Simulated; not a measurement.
Energy over volume and axial ratio for Hf2Ge (space group I4/mcm)

Hf$_{2}$Ge (space group I4/mcm)

```xyz
6
Lattice="-3.3004 3.3004 2.6433 3.3004 -3.3004 2.6433 3.3004 3.3004 -2.6433" Properties=species:S:1:pos:R:3 pbc="T T T"
Hf     1.0252     2.2753     2.6433
Hf     2.2753     1.0252     0.0000
Hf     1.0252     4.3256     0.0000
Hf     2.2753    -1.0252     2.6433
Ge     0.0000     0.0000     3.9650
Ge     0.0000     0.0000     1.3217
```

Two coordinates are scanned: the volume, and the ratio of the stretch along z (the conventional c axis) to the stretch across it. Atoms keep their fractional coordinates.

These are r2SCAN (plane waves to 500 eV, PAW, scalar-relativistic) values and carry that method's errors. k mesh 11×11×11 (Γ-centred), Fermi-Dirac smearing 0.05 eV. The energy includes the smearing's −TS. Compression counts positive. As the atoms are clamped, bonds stretch with the cell, which overstates energies and stresses. With partly filled bands, the response to shear is sensitive to the k mesh, so small differences along c/a are uncertain. Hf2Ge is run without spin polarisation. Hf2Ge was relaxed with its symmetry unable to fall. Spin-orbit coupling is left out, though Hf is heavy. This structure of Hf2Ge comes from the Materials Project and wasn't matched to a measured cell, so whether it has been observed is unchecked. The zero of ΔE is the relaxed starting cell.

ΔE (kJ/mol of atoms), with V/V₀ across and (c/a)/(c/a)₀ down:

```tsv
(c/a)/(c/a)₀ \ V/V₀	0.920	0.960	1.000	1.040	1.080
0.960	7.5	2.8	1.3	2.4	5.8
0.980	6.4	1.7	0.3	1.5	4.9
1.000	6.0	1.4	0.0	1.2	4.6
1.020	6.3	1.7	0.3	1.5	4.8
1.040	7.2	2.6	1.2	2.3	5.6
```

σzz (GPa), with V/V₀ across and (c/a)/(c/a)₀ down:

| (c/a)/(c/a)₀ \ V/V₀ | 0.920 | 0.960 | 1.000 | 1.040 | 1.080 |
|---|---|---|---|---|---|
| 0.960 | 20.7 | 12.3 | 5.5 | -0.1 | -4.8 |
| 0.980 | 17.3 | 9.3 | 2.7 | -2.6 | -7.0 |
| 1.000 | 14.0 | 6.3 | 0.0 | -5.1 | -9.3 |
| 1.020 | 10.8 | 3.4 | -2.6 | -7.4 | -11.4 |
| 1.040 | 7.9 | 0.8 | -5.0 | -9.6 | -13.3 |

Derived quantities:

Modulus against c/a change at fixed volume, (3/4V)·∂²E/∂(ln c/a)² (fit, atoms clamped): 100 GPa, an upper bound as the atoms could relax
Lowest place on the grid: V/V₀ = 1.000, (c/a)/(c/a)₀ = 1.000 (0 meV/atom)
Highest place on the grid: V/V₀ = 0.920, (c/a)/(c/a)₀ = 0.960 (77 meV/atom)

The 25 points together took roughly 60 core-minutes.

(A scan under strain: stresses follow from slopes of the energy per volume, elastic moduli from its curvatures.)
